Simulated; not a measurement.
**Migration: H started in the widest void in rocksalt MgO, 65 atoms, charge 0**

All numbers below come from DFT, PBEsol, PAW, plane waves.

Command:

```sh
dft run in.yaml --threads 4 --pin off --max-ram 58900MiB --runs-dir r --events-out ev --progress --plain --backend cuda --devices 0, --max-vram 37GiB
```

The input less its lattice and atoms (starting moments on atoms near the defect: 1 μB in all):

```yaml
crystal:
  symmetry: { detect: false }
kpoints:
  mp_grid: { grid: [1, 1, 1], shift: [0.25, 0.25, 0.25] }
hamiltonian:
  xc: pbesol
magnetization:
  spin_polarized: true
scf:
  occupations: { method: fermi_dirac, width: 0.01 }
neb:
  images: 5
  f_tol: 0.06
  max_iterations: 90
  relax_end_points: true
```

First end, relaxed:

```xyz
65
Lattice="8.4288 0.0000 0.0000 0.0000 8.4288 0.0000 0.0000 0.0000 8.4288" Properties=species:S:1:pos:R:3 pbc="T T T"
O     2.1087    8.4174    8.4245
O     2.1089    8.4248    4.2191
O     2.1088    4.2119    0.0032
O     2.0469    4.2744    4.2803
O     6.3242    8.4256    0.0040
O     6.3327    8.4168    4.2192
O     6.3326    4.2118    8.4239
O     6.3251    4.2123    4.2194
O     8.4232    2.1029    8.4241
O     0.0018    2.1025    4.2194
O     0.0029    6.3181    0.0040
O     8.4232    6.3268    4.2190
O     4.2180    2.1026    0.0032
O     4.2808    2.0410    4.2812
O     4.2180    6.3265    8.4245
O     4.2181    6.3188    4.2191
O     8.4230    8.4172    2.1101
O     0.0031    8.4253    6.3252
O     0.0019    4.2118    2.1098
O     8.4233    4.2117    6.3336
O     4.2181    8.4250    2.1099
O     4.2177    8.4167    6.3339
O     4.2800    4.2735    2.0487
O     4.2179    4.2120    6.3258
O     2.0463    2.0403    2.0477
O     2.1087    2.1027    6.3254
O     2.1087    6.3188    2.1098
O     2.1092    6.3266    6.3342
O     6.3249    2.1028    2.1098
O     6.3329    2.1027    6.3339
O     6.3330    6.3268    2.1102
O     6.3241    6.3181    6.3255
Mg    0.0013    8.4236    0.0031
Mg    8.4262    8.4199    4.2183
Mg    8.4265    4.2121    8.4275
Mg    8.4194    4.2201    4.2273
Mg    4.2177    8.4209    8.4273
Mg    4.2252    8.4140    4.2269
Mg    4.2252    4.2192    8.4212
Mg    4.2421    4.2357    4.2430
Mg    2.1015    2.0963    8.4207
Mg    2.0841    2.0786    4.2430
Mg    2.1105    6.3233    8.4274
Mg    2.1019    6.3306    4.2267
Mg    6.3302    2.1042    8.4277
Mg    6.3368    2.0958    4.2266
Mg    6.3249    6.3196    0.0027
Mg    6.3295    6.3240    4.2183
Mg    2.1024    8.4131    2.1027
Mg    2.1097    8.4205    6.3313
Mg    2.0851    4.2357    2.0879
Mg    2.1020    4.2196    6.3372
Mg    6.3293    8.4204    2.1113
Mg    6.3258    8.4247    6.3268
Mg    6.3364    4.2191    2.1033
Mg    6.3296    4.2114    6.3313
Mg    8.4192    2.0962    2.1031
Mg    8.4264    2.1043    6.3312
Mg    8.4263    6.3238    2.1111
Mg    0.0011    6.3203    6.3272
Mg    4.2416    2.0796    2.0865
Mg    4.2252    2.0961    6.3374
Mg    4.2251    6.3302    2.1032
Mg    4.2175    6.3242    6.3309
H     3.1635    3.1561    3.1665
```

The last end differs by the jump below and was relaxed too.

Atom 65 (H) jumps. The converged band:

| image | path length (Å) | energy (eV) | x of the mover (Å) | y (Å) | z (Å) |
| --- | --- | --- | --- | --- | --- |
| 0 | 0.00 | 0.000 | 3.164 | 3.156 | 3.167 |
| 1 | 0.42 | 0.138 | 3.322 | 3.322 | 2.863 |
| 2 | 0.84 | 0.385 | 3.432 | 3.437 | 2.511 |
| 3 | 1.27 | 0.530 | 3.465 | 3.470 | 2.109 |
| 4 | 1.69 | 0.387 | 3.429 | 3.434 | 1.712 |
| 5 | 2.11 | 0.140 | 3.322 | 3.321 | 1.362 |
| 6 | 2.52 | 0.000 | 3.163 | 3.158 | 1.062 |

Highest image (3):

```
O Mg H
1.0
     8.42881    0.00000    0.00000
     0.00000    8.42881    0.00000
     0.00000    0.00000    8.42881
O Mg H
32 32 1
Direct
  0.24961 0.99773 0.99955
  0.24962 0.99775 0.50143
  0.24869 0.49979 0.00201
  0.24862 0.49968 0.49891
  0.74949 0.99925 0.99996
  0.74946 0.99921 0.50101
  0.75172 0.49883 0.99834
  0.75177 0.49885 0.50262
  0.99850 0.24886 0.99960
  0.99853 0.24888 0.50139
  0.00000 0.74875 0.00001
  0.99996 0.74870 0.50096
  0.50045 0.24812 0.00207
  0.50034 0.24806 0.49886
  0.49954 0.75085 0.99851
  0.49957 0.75090 0.50246
  0.99758 0.99683 0.25046
  0.99967 0.99890 0.75048
  0.99590 0.49888 0.25045
  0.00052 0.49884 0.75044
  0.49973 0.99533 0.25046
  0.49955 0.99979 0.75043
  0.53043 0.52866 0.25064
  0.49939 0.49868 0.75046
  0.23598 0.23499 0.25044
  0.25007 0.24932 0.75048
  0.24796 0.74870 0.25047
  0.24959 0.74844 0.75049
  0.74955 0.24708 0.25047
  0.74915 0.24886 0.75049
  0.75453 0.75383 0.25049
  0.74998 0.74923 0.75045
  0.99963 0.99890 0.99949
  0.99964 0.99891 0.50146
  0.99846 0.49870 0.99697
  0.99847 0.49868 0.50398
  0.49943 0.99781 0.99720
  0.49942 0.99781 0.50373
  0.50117 0.50045 0.00313
  0.50117 0.50045 0.49787
  0.24961 0.24895 0.00402
  0.24958 0.24891 0.49692
  0.24983 0.74911 0.99917
  0.24983 0.74912 0.50178
  0.74981 0.24911 0.99931
  0.74982 0.24909 0.50165
  0.74986 0.74912 0.00041
  0.74986 0.74912 0.50054
  0.24564 0.99550 0.25047
  0.24938 0.99948 0.75046
  0.22857 0.50483 0.25046
  0.25042 0.49840 0.75046
  0.75251 0.99717 0.25046
  0.74984 0.99911 0.75047
  0.75884 0.50032 0.25049
  0.74935 0.49901 0.75046
  0.99637 0.24469 0.25048
  0.00016 0.24857 0.75047
  0.99772 0.75207 0.25047
  0.99980 0.74916 0.75048
  0.50502 0.22889 0.25046
  0.49913 0.24969 0.75047
  0.50118 0.75756 0.25048
  0.49980 0.74866 0.75047
  0.41104 0.41168 0.25021
```

**Question.** What are the barriers forward and back?

**Answer.** 0.530 eV forward and 0.530 eV back, at the single k point (¼, ¼, ¼) without its symmetry partners. The one k point singles out an axis, so the ends can be distorted along it and jumps that symmetry makes equal can differ. The highest image climbed; that it is a first-order saddle isn't proved.

Time: 2.9 min of wall time on one NVIDIA H100 with 4 processor threads, on a host shared with other runs; peak host memory 1.9 GiB.
